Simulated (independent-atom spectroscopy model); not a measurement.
# Neutron scattering length density of YSb

Material: YSb, density 5.9 g/cm³ (from a cell in the Crystallography Open Database). Calculated from tabulated bound coherent scattering lengths (real part) and cross sections, with absorption scaled as 1/v; nuclear scattering only.

Wavelength 2.36 Å.

```
Scattering length density                                : 2.25 × 10⁻⁶ Å⁻²
Critical q                                               : 0.0106 Å⁻¹
Absorption coefficient                                   : 0.137 cm⁻¹
Incoherent coefficient                                   : 0.00253 cm⁻¹
N × coherent cross section (no crystal structure)        : 0.193 cm⁻¹
1/e length, absorption and incoherent                    : 71.7 mm
X-ray scattering length density at Cu Kα (rₑNΣf₁, Henke) : 42.6 × 10⁻⁶ Å⁻²
```
